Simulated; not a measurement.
Input:

Input:
```yaml
crystal:
  lattice:
    - [5.7507180871, 0.0, 0.0]
    - [-2.8753590435, 4.9802679534, 0.0]
    - [0.0, 0.0, 7.0673912918]
  atoms:
    - { symbol: Ba, position: [0.3333333333, 0.6666666667, 0.6632883735] }
    - { symbol: Ba, position: [0.6666666667, 0.3333333333, 0.3367116265] }
    - { symbol: Ba, position: [0.0, 0.0, 0.0] }
    - { symbol: Mg, position: [0.0, 0.0, 0.5] }
    - { symbol: Ta, position: [0.3333333333, 0.6666666667, 0.1767882778] }
    - { symbol: Ta, position: [0.6666666667, 0.3333333333, 0.8232117222] }
    - { symbol: O, position: [0.8288200092, 0.1711799908, 0.6747212741] }
    - { symbol: O, position: [0.1711799908, 0.8288200092, 0.325278726] }
    - { symbol: O, position: [0.8288200092, 0.6576400185, 0.6747212741] }
    - { symbol: O, position: [0.1711799908, 0.3423599815, 0.325278726] }
    - { symbol: O, position: [0.3423599815, 0.1711799908, 0.6747212741] }
    - { symbol: O, position: [0.6576400185, 0.8288200092, 0.325278726] }
    - { symbol: O, position: [0.5, 0.0, 0.0] }
    - { symbol: O, position: [0.0, 0.5, 0.0] }
    - { symbol: O, position: [0.5, 0.5, 0.0] }
kpoints:
  mp_grid: { grid: [6, 6, 4] }
basis: { xc_grid: 2 }
hamiltonian:
  xc: pbesol
  pseudopotentials: { kind: paw }
scf:
  occupations: { method: gaussian, width: 0.01 }
relax:
  f_tol: 0.002
  max_steps: 60
  cell: { stress_tol: 0.015 }
output: { eigenvalues: true }
```

Output (shortened):

```
Pseudopotential: Ba, paw, valence charge 10
Pseudopotential: Mg, paw, valence charge 10
Pseudopotential: Ta, paw, valence charge 13
Pseudopotential: O, paw, valence charge 6
Functional definition: PBEsol
Crystal: 15 atoms, lattice volume = 202.411 Å³
Basis set: ecut = 420 eV, 4007 PW (Γ), exchange–correlation on 80×80×96 points (8 copies of the dense FFT grid, shifted against one another)
Bands: 75, of which v1, the nominal top of the filled ones, is band 60 counted from 1 (59 counted from 0)
Symmetry: 12 space group operations
Space group: P-3m1 (ITA 164), of the structure as read, at distance tolerance 5.9e-5 Å
k-points: 24 of 144
SCF 1 converged in 8 iterations: F = -44184.130881 eV  dr2 = 1.16e-8
relax step   1: F+E_penalty+E_count = -44184.13088110 eV  Δ(F+E_penalty+E_count) = +0.000e0 eV  max|allowed force component| = 1.039e-2 eV/Å  Δτ_max = 0.0000 Å  P = -0.005 GPa  Ω = 202.411 Å³  (8 SCF iters, dr2 threshold 1.00e-7 eV, accepted)
Crystal: 15 atoms, lattice volume = 202.407 Å³
SCF 2 converged in 5 iterations: F = -44184.130893 eV  dr2 = 1.27e-9
relax step   2: F+E_penalty+E_count = -44184.13089281 eV  Δ(F+E_penalty+E_count) = -1.171e-5 eV  max|allowed force component| = 7.157e-3 eV/Å  Δτ_max = 0.0009 Å  P = -0.002 GPa  Ω = 202.407 Å³  energy of the carried Pulay correction = +1.531e-5 eV  (5 SCF …
Crystal: 15 atoms, lattice volume = 202.406 Å³
SCF 3 converged in 8 iterations: F = -44184.130901 eV  dr2 = 9.58e-13
relax step   3: F+E_penalty+E_count = -44184.13090134 eV  Δ(F+E_penalty+E_count) = -2.024e-5 eV  max|allowed force component| = 3.840e-3 eV/Å  Δτ_max = 0.0002 Å  P = -0.002 GPa  Ω = 202.406 Å³  energy of the carried Pulay correction = +1.733e-5 eV  (8 SCF iters, accepted)
Crystal: 15 atoms, lattice volume = 202.407 Å³
SCF 4 converged in 5 iterations: F = -44184.130900 eV  dr2 = 8.45e-11
relax step   4: F+E_penalty+E_count = -44184.13089976 eV  Δ(F+E_penalty+E_count) = +1.582e-6 eV  max|allowed force component| = 1.239e-3 eV/Å  Δτ_max = 0.0001 Å  P = -0.003 GPa  Ω = 202.407 Å³  energy of the carried Pulay correction = +1.523e-5 eV  (5 SCF …
Crystal: 15 atoms, lattice volume = 202.407 Å³
SCF 5 converged in 5 iterations: F = -44184.130900 eV  dr2 = 2.02e-12
relax step   5: F+E_penalty+E_count = -44184.13089976 eV  Δ(F+E_penalty+E_count) = -3.638e-11 eV  max|allowed force component| = 1.239e-3 eV/Å  Δτ_max = 0.0000 Å  P = -0.004 GPa  Ω = 202.407 Å³  stress off target by 4.34e-3 GPa  SCF on the basis re-selected …
SCF converged after 5 iterations
Stability not checked: this state was not tested for a lower state beside it, because too few of the mixer's solves of this state at the end of the SCF gave a …
Free energy (F): -44184.130900 eV
Harris-Foulkes:  -44184.130900 eV  (|F-HF|=1.46e-11)
Internal energy: -44184.130900 eV  (E = F + TS)
E sigma→0 (E₀):  -44184.130900 eV
Fermi energy:    11.694033 eV
--- Per-component energies (eV) ---
  E_band       = -576.480430
  E_kinetic    = 2894.619334
  E_local      = -6727.473329  (includes V_loc(G=0)·N_el)
  E_nonlocal   = 739.108294
  E_hartree    = 2455.207629
  E_xc         = -1627.590532
  E_vxc        = -1704.506350  (∫ρ·V_xc dr)
  E_paw        = -33618.661968  (= ΣΔE_a)
  E_vpaw       = -688.665794  (= ΣTr[D̂ρ^β])
  E_aug_tail   = 0.022179  (compensation charges beyond the density's cutoff)
  E_ewald      = -8300.620552
  E_core_change = 1.258046  (= ΣΔE_core)
  E_smearing   =  0.000000  (= −TS)
  E_closure    = 0.000000  (closes the sum)
  Σ components = -44184.130900   (vs F -44184.130900, Δ=0.00e0)
--- Forces (eV/Å), atoms counted from 1 ---
  atom   1  Ba     0.00000000     0.00000000     0.00080574
  atom   2  Ba     0.00000000     0.00000000    -0.00080574
  atom   3  Ba     0.00000000     0.00000000     0.00000000
  atom   4  Mg     0.00000000     0.00000000     0.00000000
  atom   5  Ta     0.00000000     0.00000000     0.00123868
  atom   6  Ta     0.00000000     0.00000000    -0.00123868
  atom   7  O     -0.00106238     0.00061337     0.00038845
  atom   8  O      0.00106238    -0.00061337    -0.00038845
  atom   9  O      0.00000000    -0.00122674     0.00038845
  atom  10  O      0.00000000     0.00122674    -0.00038845
  atom  11  O      0.00106238     0.00061337     0.00038845
  atom  12  O     -0.00106238    -0.00061337    -0.00038845
  atom  13  O      0.00000000     0.00000000     0.00000000
  atom  14  O      0.00000000     0.00000000     0.00000000
  atom  15  O      0.00000000     0.00000000     0.00000000
  max |Σ_I F_I| component: 3.47e-18 eV/Å
--- Stress (GPa, compression-positive) ---
       -0.004342       0.000000       0.000000
        0.000000      -0.004342       0.000000
        0.000000       0.000000      -0.001902
  P = ⅓ Tr σ = -0.0035 GPa (-0.035 kbar)
--- Band table (eV; the first three rows and the last of 24) ---
  k-point 0: bands = ["-61.9745", "-56.9146", "-56.9143", "-28.9312", "-28.9312", "-28.9212", "-23.5807", "-23.5744", "-23.5744", "-23.5519", "-23.5500", "-23.5500", "-14.7710", "-14.6220", "-14.5404", "-6.9252", "-6.3132", "-6.3132", "-6.2589", "-5.9383", …
  k-point 1: bands = ["-61.9745", "-56.9146", "-56.9143", "-28.9312", "-28.9312", "-28.9212", "-23.5803", "-23.5744", "-23.5744", "-23.5524", "-23.5500", "-23.5500", "-14.7540", "-14.6447", "-14.5320", "-6.9503", "-6.3837", "-6.3374", "-6.3374", "-5.8496", …
  k-point 2: bands = ["-61.9745", "-56.9146", "-56.9143", "-28.9312", "-28.9312", "-28.9212", "-23.5800", "-23.5744", "-23.5744", "-23.5529", "-23.5501", "-23.5501", "-14.7271", "-14.6754", "-14.5254", "-6.9763", "-6.4567", "-6.3583", "-6.3583", "-5.7848", …
  k-point 23: bands = ["-61.9745", "-56.9144", "-56.9144", "-28.9312", "-28.9312", "-28.9212", "-23.5800", "-23.5800", "-23.5770", "-23.5490", "-23.5490", "-23.5486", "-14.6654", "-14.6654", "-14.5579", "-6.8954", "-6.8954", "-6.4200", "-6.3247", "-5.8351", …
--- Relaxed structure (4 steps of the walk, 3 accepted, 1 SCFs on fresh bases) ---
  F+E_penalty+E_count = -44184.13089976 eV   max|allowed force component| = 1.239e-3 eV/Å   (the final SCF, on the basis selected at the relaxed cell)
  cell:  # Å, volume = 202.4066 Å³
    - [5.750623180533281, -2.8866979265805928e-11, 0.0]
    - [-2.875311590241641, 4.98018576194792, 0.0]
    - [0.0, 0.0, 7.067473209822228]
  atoms:
    - { symbol: Ba, position: [0.33333333333333337, 0.6666666666666669, 0.6632863595438182] }
    - { symbol: Ba, position: [0.6666666666666669, 0.3333333333333333, 0.336713640456182] }
    - { symbol: Ba, position: [0.0, 0.0, 2.7755831297470524e-17] }
    - { symbol: Mg, position: [0.0, 0.0, 0.5000000000000001] }
    - { symbol: Ta, position: [0.33333333333333337, 0.6666666666666669, 0.17683318869021256] }
    - { symbol: Ta, position: [0.6666666666666669, 0.3333333333333333, 0.8231668113097876] }
    - { symbol: O, position: [0.8288211627353083, 0.17117883726469182, 0.6746993083100151] }
    - { symbol: O, position: [0.17117883726469182, 0.8288211627353085, 0.32530069168998516] }
    - { symbol: O, position: [0.8288211627353084, 0.6576423254706167, 0.6746993083100151] }
    - { symbol: O, position: [0.17117883726469177, 0.34235767452938365, 0.32530069168998516] }
    - { symbol: O, position: [0.34235767452938365, 0.17117883726469177, 0.6746993083100151] }
    - { symbol: O, position: [0.6576423254706165, 0.8288211627353083, 0.32530069168998516] }
    - { symbol: O, position: [0.5000000000000001, 0.0, 2.7755831297470524e-17] }
    - { symbol: O, position: [0.0, 0.5000000000000001, 2.775583129747052e-17] }
    - { symbol: O, position: [0.5000000000000001, 0.5000000000000001, 2.7755831297470524e-17] }
```

Cost: very roughly 2.4 core-minutes on shared cores.

The first step of the workflow began from a Materials Project structure, measured or hypothetical; the Crystallography Open Database files this formula in space group No. 164, but the cells were not matched. Its standing as an ambient phase is unchecked. The cell was relaxed with PBEsol under the symmetry of its start; its stability against distortions is not shown here. No spin polarisation was allowed. Scalar-relativistic: spin–orbit coupling is off unless named, which matters more the heavier the elements.

Potentials: the later of the program's two PAW sets.

The program is a plane-wave DFT code.
